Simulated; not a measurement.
Input:

Input:
```yaml
crystal:
  lattice:
    - [2.016928878, -5.2363445222, 0.0]
    - [2.016928878, 5.2363445222, 0.0]
    - [0.0, 0.0, 5.756612481]
  atoms:
    - { symbol: Y, position: [0.3101407146, 0.6898592854, 0.25] }
    - { symbol: Y, position: [0.6898592854, 0.3101407146, 0.75] }
    - { symbol: Al, position: [0.0, 0.0, 0.5] }
    - { symbol: Al, position: [0.0, 0.0, 0.0] }
    - { symbol: Ge, position: [0.3949235558, 0.6050764442, 0.75] }
    - { symbol: Ge, position: [0.6050764442, 0.3949235558, 0.25] }
kpoints:
  mp_grid: { grid: [11, 11, 7] }
hamiltonian:
  xc: r2scan
  pseudopotentials: { paw: { folder: ./paw }, kind: paw }
scf:
  occupations: { method: gaussian, width: 0.05 }
relax:
  f_tol: 0.01
  max_steps: 60
  cell: { stress_tol: 0.008 }
output: { eigenvalues: true }
```

Output (shortened):

```
Pseudopotential: Y, paw, valence charge 11
Pseudopotential: Al, paw, valence charge 3
Pseudopotential: Ge, paw, valence charge 14
Functional definition: r2SCAN
Crystal: 6 atoms, lattice volume = 121.595 Å³
Basis set: ecut = 500 eV, 3097 PW (Γ), exchange–correlation on 180×180×180 points (64 copies of the dense FFT grid, shifted against one another)
Bands: 34, of which v1, the nominal top of the filled ones, is band 28 counted from 1 (27 counted from 0)
Symmetry: 8 space group operations
Space group: Cmcm (ITA 63), of the structure as read, at distance tolerance 5.0e-5 Å
k-points: 144 of 847
SCF iter   1: F=—  HF=-17410.551964 eV  |F-HF|=—  |Δ(HF+E_count)|=         —  Δρ=3.36e-2  dr2=2.05e0  dr2_τ=4.25e-2  ethr=3.10e-3  ⟨swp⟩=6.5  Hψ=19926  notcnv=0
preconditioner: auto → Kerker (q_TF=auto, 2.398 Å⁻¹)
SCF iter   2: F=—  HF=-17410.535843 eV  |F-HF|=—  |Δ(HF+E_count)|=   1.61e-2  Δρ=1.99e-2  dr2=6.08e-1  dr2_τ=6.77e-3  ethr=3.10e-3  ⟨swp⟩=3.0  Hψ=10168  notcnv=0  defer=221
SCF iter   3: F=—  HF=-17410.563595 eV  |F-HF|=—  |Δ(HF+E_count)|=   2.78e-2  Δρ=6.48e-3  dr2=6.31e-2  dr2_τ=1.23e-3  ethr=1.09e-3  ⟨swp⟩=2.5  Hψ=9150  notcnv=0  defer=221
SCF iter   4: F=—  HF=-17410.535863 eV  |F-HF|=—  |Δ(HF+E_count)|=   2.77e-2  Δρ=2.35e-3  dr2=7.46e-3  dr2_τ=4.21e-4  ethr=1.13e-4  ⟨swp⟩=2.1  Hψ=9193  notcnv=0  defer=220
SCF iter   5: F=—  HF=-17410.535880 eV  |F-HF|=—  |Δ(HF+E_count)|=   1.70e-5  Δρ=5.59e-4  dr2=5.07e-4  dr2_τ=3.15e-5  ethr=1.33e-5  ⟨swp⟩=2.0  Hψ=6184  notcnv=0  defer=220
SCF iter   6: F=—  HF=-17410.535952 eV  |F-HF|=—  |Δ(HF+E_count)|=   7.19e-5  Δρ=1.49e-4  dr2=5.14e-5  dr2_τ=6.51e-7  ethr=9.05e-7  ⟨swp⟩=2.2  Hψ=6678  notcnv=0  defer=220
SCF iter   7: F=—  HF=-17410.535918 eV  |F-HF|=—  |Δ(HF+E_count)|=   3.36e-5  Δρ=4.21e-5  dr2=4.94e-6  dr2_τ=5.11e-8  ethr=9.17e-8  ⟨swp⟩=2.0  Hψ=8614  notcnv=0  defer=220
SCF iter   8: F=—  HF=-17410.535920 eV  |F-HF|=—  |Δ(HF+E_count)|=   1.78e-6  Δρ=1.44e-5  dr2=4.02e-7  dr2_τ=1.32e-8  ethr=8.82e-9  ⟨swp⟩=3.0  Hψ=8473  notcnv=0  defer=220
SCF iter   9: F=-17410.535920 eV  HF=-17410.535920 eV  |F-HF|=1.51e-9  |Δ(HF+E_count)|=   9.09e-8  Δρ=2.53e-6  dr2=8.03e-9  dr2_τ=3.13e-10  ethr=1.79e-10  ⟨swp⟩=11.2  Hψ=21264  notcnv=0
SCF 1 converged in 9 iterations: F = -17410.535920 eV  dr2 = 8.03e-9
relax step   1: F+E_penalty+E_count = -17410.53591999 eV  Δ(F+E_penalty+E_count) = +0.000e0 eV  max|allowed force component| = 6.924e-3 eV/Å  Δτ_max = 0.0000 Å  P = -0.028 GPa  Ω = 121.595 Å³  (9 SCF iters, dr2 threshold 1.00e-7 eV, accepted)
Crystal: 6 atoms, lattice volume = 121.533 Å³
Basis set: ecut = 500 eV, 3089 PW (Γ), exchange–correlation on 180×180×180 points (64 copies of the dense FFT grid, shifted against one another)
iter 1 solved again at ethr=2.20e-8 eV; its pass at ethr=3.10e-3 eV (dr2=1.23e-5 eV) is discarded
SCF iter   1: F=—  HF=-17410.535923 eV  |F-HF|=—  |Δ(HF+E_count)|=         —  Δρ=8.97e-5  dr2=1.31e-5  dr2_τ=8.42e-5  ethr=2.20e-8  ⟨swp⟩=2.2  Hψ=24858  notcnv=0
preconditioner: auto → Kerker (q_TF=auto, 2.398 Å⁻¹)
SCF iter   2: F=—  HF=-17410.535984 eV  |F-HF|=—  |Δ(HF+E_count)|=   6.10e-5  Δρ=5.47e-5  dr2=5.52e-6  dr2_τ=5.37e-8  ethr=2.20e-8  ⟨swp⟩=2.0  Hψ=8926  notcnv=0
SCF iter   3: F=—  HF=-17410.535932 eV  |F-HF|=—  |Δ(HF+E_count)|=   5.17e-5  Δρ=1.34e-5  dr2=2.75e-7  dr2_τ=3.59e-8  ethr=9.86e-9  ⟨swp⟩=2.0  Hψ=6539  notcnv=0
SCF iter   4: F=—  HF=-17410.535932 eV  |F-HF|=—  |Δ(HF+E_count)|=   8.43e-8  Δρ=7.96e-6  dr2=4.73e-8  dr2_τ=4.58e-9  ethr=4.91e-10  ⟨swp⟩=2.0  Hψ=6288  notcnv=0
SCF iter   5: F=—  HF=-17410.535932 eV  |F-HF|=—  |Δ(HF+E_count)|=   3.83e-8  Δρ=2.41e-6  dr2=5.74e-9  dr2_τ=2.92e-10  ethr=1.44e-11  ⟨swp⟩=2.9  Hψ=20046  notcnv=0
SCF iter   6: F=-17410.535932 eV  HF=-17410.535932 eV  |F-HF|=1.06e-9  |Δ(HF+E_count)|=  5.06e-10  Δρ=1.02e-6  dr2=1.27e-9  dr2_τ=7.38e-11  ethr=1.02e-11  ⟨swp⟩=4.0  Hψ=14951  notcnv=0
SCF 2 converged in 6 iterations: F = -17410.535932 eV  dr2 = 1.27e-9
relax step   2: F+E_penalty+E_count = -17410.53593222 eV  Δ(F+E_penalty+E_count) = -1.223e-5 eV  max|allowed force component| = 8.238e-3 eV/Å  Δτ_max = 0.0012 Å  P = +0.020 GPa  Ω = 121.533 Å³  energy of the carried Pulay correction = +1.154e-5 eV  (6 SCF …
Crystal: 6 atoms, lattice volume = 121.554 Å³
iter 1 solved again at ethr=9.21e-9 eV; its pass at ethr=3.10e-3 eV (dr2=5.16e-6 eV) is discarded
SCF iter   1: F=—  HF=-17410.535915 eV  |F-HF|=—  |Δ(HF+E_count)|=         —  Δρ=4.59e-5  dr2=5.36e-6  dr2_τ=4.96e-5  ethr=9.21e-9  ⟨swp⟩=2.1  Hψ=24621  notcnv=0
preconditioner: auto → Kerker (q_TF=auto, 2.398 Å⁻¹)
SCF iter   2: F=—  HF=-17410.535942 eV  |F-HF|=—  |Δ(HF+E_count)|=   2.71e-5  Δρ=2.71e-5  dr2=2.17e-6  dr2_τ=1.96e-8  ethr=9.21e-9  ⟨swp⟩=2.0  Hψ=8927  notcnv=0
SCF iter   3: F=—  HF=-17410.535942 eV  |F-HF|=—  |Δ(HF+E_count)|=   5.63e-7  Δρ=7.97e-6  dr2=9.27e-8  dr2_τ=1.47e-8  ethr=3.87e-9  ⟨swp⟩=2.0  Hψ=6591  notcnv=0
SCF iter   4: F=—  HF=-17410.535942 eV  |F-HF|=—  |Δ(HF+E_count)|=   2.90e-8  Δρ=4.83e-6  dr2=1.79e-8  dr2_τ=2.41e-9  ethr=1.65e-10  ⟨swp⟩=2.7  Hψ=8316  notcnv=0
SCF iter   5: F=-17410.535942 eV  HF=-17410.535942 eV  |F-HF|=2.33e-9  |Δ(HF+E_count)|=   1.24e-8  Δρ=1.68e-6  dr2=3.02e-9  dr2_τ=1.88e-10  ethr=9.00e-12  ⟨swp⟩=4.0  Hψ=15035  notcnv=0
SCF 3 converged in 5 iterations: F = -17410.535942 eV  dr2 = 3.02e-9
relax step   3: F+E_penalty+E_count = -17410.53594163 eV  Δ(F+E_penalty+E_count) = -9.407e-6 eV  max|allowed force component| = 5.854e-4 eV/Å  Δτ_max = 0.0007 Å  P = +0.002 GPa  Ω = 121.554 Å³  energy of the carried Pulay correction = +7.366e-6 eV  (5 SCF …
Crystal: 6 atoms, lattice volume = 121.554 Å³
iter 1 solved again at ethr=8.71e-8 eV; its pass at ethr=3.10e-3 eV (dr2=4.88e-5 eV) is discarded
SCF iter   1: F=—  HF=-17410.535980 eV  |F-HF|=—  |Δ(HF+E_count)|=         —  Δρ=1.77e-6  dr2=2.90e-9  dr2_τ=7.12e-10  ethr=8.71e-8  ⟨swp⟩=3.6  Hψ=32842  notcnv=0
preconditioner: auto → Kerker (q_TF=auto, 2.398 Å⁻¹)
SCF iter   2: F=—  HF=-17410.535933 eV  |F-HF|=—  |Δ(HF+E_count)|=   4.69e-5  Δρ=1.08e-6  dr2=1.47e-9  dr2_τ=1.51e-10  ethr=5.18e-12  ⟨swp⟩=3.0  Hψ=10935  notcnv=0
SCF iter   3: F=—  HF=-17410.535933 eV  |F-HF|=—  |Δ(HF+E_count)|=  5.89e-10  Δρ=6.81e-7  dr2=7.39e-10  dr2_τ=3.41e-11  ethr=2.62e-12  ⟨swp⟩=1.0  Hψ=4896  notcnv=0
SCF iter   4: F=—  HF=-17410.535933 eV  |F-HF|=—  |Δ(HF+E_count)|=  4.44e-10  Δρ=1.21e-7  dr2=1.86e-11  dr2_τ=2.49e-12  ethr=1.32e-12  ⟨swp⟩=2.0  Hψ=7110  notcnv=0
SCF iter   5: F=-17410.535933 eV  HF=-17410.535933 eV  |F-HF|=3.64e-12  |Δ(HF+E_count)|=  3.64e-12  Δρ=2.78e-8  dr2=1.26e-12  dr2_τ=3.58e-13  ethr=1.00e-12  ⟨swp⟩=4.2  Hψ=20210  notcnv=0
SCF 4 converged in 5 iterations: F = -17410.535933 eV  dr2 = 1.26e-12
relax step   4: F+E_penalty+E_count = -17410.53593336 eV  Δ(F+E_penalty+E_count) = +8.266e-6 eV  max|allowed force component| = 5.685e-4 eV/Å  Δτ_max = 0.0000 Å  P = +0.002 GPa  Ω = 121.554 Å³  stress off target by 6.26e-3 GPa  SCF on the basis re-selected at …
basis re-selected at this cell: Δ(F+E_penalty+E_count) = +8.266e-6 eV, ΔP =  0.000 GPa vs the last step
the relaxation is at rest under the 8 symmetry operations that the run kept from its start: a minimum is not shown …
SCF converged after 5 iterations
Stability not checked: this state was not tested for a lower state beside it, because too few of the mixer's solves of this state at the end of the SCF gave a …
Free energy (F): -17410.535933 eV
Harris-Foulkes:  -17410.535933 eV  (|F-HF|=3.64e-12)
Internal energy: -17410.534249 eV  (E = F + TS)
E sigma→0 (E₀):  -17410.535091 eV
Entropy (-TS):   -0.001684 eV (-0.281 meV/atom)
Fermi energy:    10.795376 eV
--- Per-component energies (eV) ---
  E_band       = -432.647425
  E_kinetic    = 867.071118
  E_local      = -5668.855554  (includes V_loc(G=0)·N_el)
  E_nonlocal   = 506.273691
  E_hartree    = 2584.947403
  E_xc         = -553.191915
  E_vxc        = -664.483840  (∫ρ·V_xc dr)
  E_paw        = -10664.309087  (= ΣΔE_a)
  E_vpaw       = -677.245639  (= ΣTr[D̂ρ^β])
  E_aug_tail   = 0.000002  (compensation charges beyond the density's cutoff)
  E_vtau       = 34.698026  (kinetic-family band-sum trace: ∫τ·v_τ [+ j·A + Jᵃ·Aᵃ] dr)
  E_ewald      = -4479.870265
  E_core_change = -2.599643  (= ΣΔE_core)
  E_smearing   = -0.001684  (= −TS)
  E_closure    =  0.000000  (closes the sum)
  Σ components = -17410.535933   (vs F -17410.535933, Δ=0.00e0)
  [band-id]    e_kinetic+e_local+e_nonlocal+2·e_hartree+e_vxc+e_vpaw+e_augmentation_tail+e_vtau = -432.647390   (vs E_band -432.647425, Δ=3.52e-5)
--- Forces (eV/Å), atoms counted from 1 ---
  atom   1  Y      0.00000000     0.00056852     0.00000000
  atom   2  Y      0.00000000    -0.00056852     0.00000000
  atom   3  Al     0.00000000     0.00000000     0.00000000
  atom   4  Al     0.00000000     0.00000000     0.00000000
  atom   5  Ge     0.00000000     0.00010472     0.00000000
  atom   6  Ge     0.00000000    -0.00010472     0.00000000
  max |Σ_I F_I| component: 1.22e-19 eV/Å
--- Stress (GPa, compression-positive) ---
        0.001948       0.000000       0.000000
        0.000000      -0.002794       0.000000
        0.000000       0.000000       0.006262
  P = ⅓ Tr σ = 0.0018 GPa (0.018 kbar)
--- Band table (eV; the first three rows and the last of 144) ---
  k-point 0: bands = ["-33.2131", "-33.1837", "-13.9489", "-13.9383", "-13.9357", "-13.9349", "-13.9284", "-13.9247", "-13.9012", "-13.8957", "-13.8877", "-13.8805", "-12.7219", "-12.6343", "-12.6313", "-12.5278", "-12.4725", "-12.4370", "-0.7184", "1.5819", …
  k-point 1: bands = ["-33.2116", "-33.1851", "-13.9493", "-13.9387", "-13.9364", "-13.9363", "-13.9278", "-13.9246", "-13.9007", "-13.8950", "-13.8895", "-13.8796", "-12.7178", "-12.6417", "-12.6231", "-12.5231", "-12.4779", "-12.4413", "-0.6260", "1.4334", …
  k-point 2: bands = ["-33.2075", "-33.1892", "-13.9498", "-13.9406", "-13.9394", "-13.9375", "-13.9265", "-13.9245", "-13.8995", "-13.8926", "-13.8922", "-13.8798", "-12.7083", "-12.6594", "-12.5987", "-12.5102", "-12.4952", "-12.4536", "-0.3595", "1.0459", …
  k-point 143: bands = ["-33.2013", "-33.1950", "-13.9461", "-13.9454", "-13.9331", "-13.9318", "-13.9277", "-13.9266", "-13.9039", "-13.9014", "-13.8863", "-13.8843", "-12.7271", "-12.7045", "-12.5435", "-12.5044", "-12.4993", "-12.4782", "0.5427", "0.9213", …
--- Relaxed structure (3 steps of the walk, 3 accepted, 1 SCFs on fresh bases) ---
  F+E_penalty+E_count = -17410.53593336 eV   max|allowed force component| = 5.685e-4 eV/Å   (the final SCF, on the basis selected at the relaxed cell)
  cell:  # Å, volume = 121.5545 Å³
    - [2.0169991885347, -5.2346154416385895, 0.0]
    - [2.0169991885347, 5.2346154416385895, 0.0]
    - [0.0, 0.0, 5.756394015386574]
  atoms:
    - { symbol: Y, position: [0.31015405653366424, 0.6898459434663358, 0.25] }
    - { symbol: Y, position: [0.6898459434663358, 0.31015405653366424, 0.75] }
    - { symbol: Al, position: [0.0, 0.0, 0.5] }
    - { symbol: Al, position: [0.0, 0.0, 0.0] }
    - { symbol: Ge, position: [0.3950074577117977, 0.6049925422882023, 0.75] }
    - { symbol: Ge, position: [0.6049925422882023, 0.3950074577117977, 0.25] }
```

Cost: very roughly 7 core-minutes on shared cores.

The workflow started from a Materials Project entry (that database holds measured and hypothetical structures alike); the Crystallography Open Database files this formula in space group No. 63, but the cells were not matched. Whether it is the stable phase at ambient conditions was not checked. The r²SCAN relaxation kept the symmetry of its start; its stability against distortions is not shown here. The run is not spin-polarised. Scalar-relativistic: spin–orbit coupling is off unless named, which matters more the heavier the elements.

Potentials: the earlier of the program's two PAW sets. The files were generated under PBE; for other functionals the program regenerates the frozen cores, and for LDA and PBEsol the local potential too.

The program is a plane-wave DFT code.
